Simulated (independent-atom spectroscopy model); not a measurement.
Simulated for a thin foil from relativistic binary-encounter-Bethe cross sections with tabulated yields, Coster-Kronig feeding and branching; no absorption or detector response. Only a fixed set of main lines is modelled (Kα, Kβ; from Sc Lℓ, Lη, Lα, Lβ1-4,6,15, Lγ1-3; from Gd Mα and Mβ, which are rough), and Siegbahn partners within 80 eV are merged at their weighted mean. Lines under 0.5 % are left out. Conditions: 120 keV beam, spectrum up to 20 keV.

Task: Every element of the compound shows at least one peak. Which elements are present, and in what ratio?

```tsv
energy (keV)	relative intensity
0.957	5.2
0.984	2.2
1.098	100.0
1.125	45.5
1.185	57.0
1.193	5.6
1.217	22.8
1.254	79.9
5.362	3.8
6.050	1.1
6.054	91.2
6.687	7.8
6.713	40.6
6.832	11.2
6.867	0.88
7.102	15.5
7.790	7.1
8.098	4.6
9.243	82.8
10.263	11.6
```

In this model the signal per atom, relative to the largest, is 1.00 for the peak at 1.098, 0.912 for the peak at 6.054, 0.799 for the peak at 1.254.

Result: GdMgGa. Assignments: 0.957 Ga Lℓ, 0.984 Ga Lη, 1.098 Ga Lα1,2, 1.125 Ga Lβ1, 1.185 Gd Mα1,2, 1.193 Ga Lβ3,4, 1.217 Gd Mβ, 1.254 Mg Kα1,2, 5.362 Gd Lℓ, 6.050 Gd Lη, 6.054 Gd Lα1,2, 6.687 Gd Lβ4, 6.713 Gd Lβ1, 6.832 Gd Lβ3, 6.867 Gd Lβ6, 7.102 Gd Lβ2,15, 7.790 Gd Lγ1, 8.098 Gd Lγ2,3, 9.243 Ga Kα1,2, 10.263 Ga Kβ1,3. Intensity over signal per atom gives Ga 100.0/1.00 ≈ 100, Gd 91.2/0.912 ≈ 100, Mg 79.9/0.799 ≈ 100, in the ratio 1 : 1 : 1.
